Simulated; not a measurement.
## Settings compared: Li$_{3}$LaAg$_{2}$

The input file (plane waves):

```yaml
crystal:
  lattice:
    - [4.390546, 0.0, 0.0]
    - [-2.195273, 3.802328, 0.0]
    - [0.0, 0.0, 7.044953]
  atoms:
    - { symbol: Li, position: [0.3333, 0.6667, 0.646] }
    - { symbol: Li, position: [0.6667, 0.3333, 0.354] }
    - { symbol: Li, position: [0.0, 0.0, 0.5] }
    - { symbol: La, position: [0.0, 0.0, 0.0] }
    - { symbol: Ag, position: [0.3333, 0.6667, 0.25575] }
    - { symbol: Ag, position: [0.6667, 0.3333, 0.74425] }
  symmetry: { tolerance: 0.0003 }
kpoints:
  mp_grid: { grid: [5, 5, 3], shift: [0, 0, 0] }
magnetization:
  spin_polarized: false
scf:
  occupations: { method: fermi_dirac }
hamiltonian:
  pseudopotentials: { kind: paw }
  xc: pbe
basis:
  ecutwfc: 420
output:
  forces: true
  stress: true
  eigenvalues: true
```

Launch command:

```bash
dft run input.yaml --threads 1 --pin off --max-ram 2560MiB --backend cpu --events-out ev --progress --plain --runs-dir out
```

Origin of the cell: a known structure type with other elements, at an estimated volume, so it need not be a known compound.

The smearing width isn't typed, so it takes its default of 0.1 eV.

Output of this run (shortened):

```
SCF iter   1: F=—  HF=-22046.115400 eV  Δρ=1.69e-3  dr2=4.32e-3
SCF iter   2: F=—  HF=-22046.115708 eV  Δρ=8.72e-4  dr2=7.25e-4
SCF iter   3: F=—  HF=-22046.115794 eV  Δρ=3.93e-4  dr2=2.24e-4
SCF iter   4: F=—  HF=-22046.115809 eV  Δρ=8.14e-5  dr2=1.13e-5
SCF iter   5: F=—  HF=-22046.115841 eV  Δρ=2.98e-5  dr2=1.46e-6
SCF iter   6: F=-22046.115842 eV  HF=-22046.115842 eV  Δρ=8.27e-6  dr2=9.76e-8
SCF 1 converged in 6 iterations: F = -22046.115842 eV  dr2 = 9.76e-8
SCF converged after 6 iterations
Free energy (F): -22046.115842 eV
Harris-Foulkes:  -22046.115842 eV  (|F-HF|=1.87e-8)
Internal energy: -22046.016963 eV  (E = F + TS)
E sigma→0 (E₀):  -22046.066402 eV
Entropy (-TS):   -0.098878 eV (-16.480 meV/atom)
Fermi energy:    9.426857 eV
--- Per-component energies (eV) ---
  E_band       = -1054.314683
  E_kinetic    = 1316.316171
  E_local      = -7258.263478  (includes V_loc(G=0)·N_el)
  E_nonlocal   = 151.411852
  E_hartree    = 3159.463227
  E_xc         = -542.698592
  E_vxc        = -660.637911  (∫ρ·V_xc dr)
  E_paw        = -13281.141746  (= ΣΔE_a)
  E_vpaw       = -922.052896  (= ΣTr[D̂ρ^β])
  E_aug_tail   = 0.000667  (compensation charges beyond the density's cutoff)
  E_ewald      = -5591.105065
  E_smearing   = -0.098878  (= −TS)
  Σ components = -22046.115842   (vs F -22046.115842, Δ=0.00e0)
--- Forces (eV/Å), atoms counted from 1 ---
  atom   1  Li    -0.000000    -0.000000    -0.112587
  atom   2  Li     0.000000     0.000000     0.112587
  atom   3  Li     0.000000     0.000000     0.000000
  atom   4  La    -0.000000    -0.000000     0.000000
  atom   5  Ag     0.000000     0.000000     0.473681
  atom   6  Ag    -0.000000    -0.000000    -0.473681
  max |Σ_I F_I| component: 1.11e-16 eV/Å
--- Stress (GPa, compression-positive) ---
        5.081374       0.000000       0.000000
        0.000000       5.081374       0.000000
        0.000000       0.000000       3.743107
  P = ⅓ Tr σ = 4.6353 GPa (46.353 kbar)
```

The same input was run again with these changes:

1. `scf.lower_state_search` default → light; `hamiltonian.dispersion` default → d4
2. `basis.xc_grid` default → 1; `magnetization` { spin_polarized: false } → { spin_polarized: true } (starts: small); typed moments: Li1 0.2, Li2 0.2, Li3 0.2, La4 0.2, Ag5 0.2, Ag6 0.2
3. `scf.initial_density.chi_scale` default → 0.3; `hamiltonian.dispersion` default → d4; `accuracy` default → low
4. `hamiltonian.xc` pbe → lda+u; `scf.max_iter` default → 75

| run | end | SCF iterations | P (GPa) | max force component (eV/Å) | moment (μB) | ΔE(σ→0) (meV/atom) |
| --- | --- | --- | --- | --- | --- | --- |
| base | converged | 6 | 4.64 | 0.474 | – | 0 |
| 1 | converged | 6 | 3.05 | 0.483 | – | – |
| 2 | converged | 11 | 4.63 | 0.474 | 0.00 | 0.01 |
| 3 | converged | 15 | 3.05 | 0.483 | – | – |
| 4 | input refused | 0 | – | – | – | – |

Energies are compared only where functional, datasets, charge and starting cell are the same.


Caveats of the base run: no spin-orbit coupling, though heavy elements are present; the k mesh is coarse if the cell is a metal.

Run 2: a starting moment was lost.

The base run took 3 s on 1 thread of Arm Neoverse V2, on a shared host, peak memory 0.38 GiB, from the program's own first density.
